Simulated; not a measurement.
CmCl3, a strained cell with displaced atoms

```xyz
8
Lattice="3.7305 6.2911 -0.0518 -3.8920 6.3843 0.0147 -0.0377 -0.0121 4.1565" Properties=species:S:1:pos:R:3 pbc="T T T"
Cm   -0.0549    4.2218    0.9962
Cm   -0.1399    8.3761    3.1024
Cl   -2.0971    8.2951    1.0310
Cl   -0.8736    2.4980    3.0984
Cl    1.0505    6.8874    0.9952
Cl    1.9560    4.4116    3.0829
Cl    0.6472   10.2070    1.0114
Cl   -1.2645    5.8087    3.0906
```

The numbers come from plane-wave PAW DFT: PBE, no spin polarisation, 420 eV, 3×3×4 (shifted by 0.5, 0, 0 steps) k points, fermi-dirac occupations (width 0.1 eV). Nothing was relaxed.

- Charges: Bader charges in e: Cm +1.85, Cl -0.62. In the mean Cm gives up most and Cl takes most.
- Contacts: Cm–Cl at 2.79 Å: least valence density 0.31 e/Å³ and ELF 0.18 there. Cl–Cl at 3.25 Å: least valence density 0.10 e/Å³ and ELF 0.07 there. These are pseudo-fields; inside the PAW spheres they differ from the all-electron ones.
- Forces: The largest is on Cm2: 0.51 eV/Å, components (-0.15, 0.48, -0.05). It makes 135° with the line to a nearest neighbour, Cl5 at 2.79 Å, pointing away from it.
- Electronic structure: It is a metal on this mesh, though the bands barely overlap, with about 55 states/eV a cell as the mean within 0.25 eV of the Fermi level, mostly Cm f (95 %).

Origin: a strained cell with displaced atoms, so it need not be a known compound. Caveats: no spin polarisation, so a magnetic state may lie lower; open f shell without moments; the Fermi level lies in a narrow band between gaps, which spin or distortion may split; the k mesh is coarse if the cell is a metal.

The run behind this (8 atoms in its input) took 94 s of wall time on one thread (processor not recorded). The program was a development build.
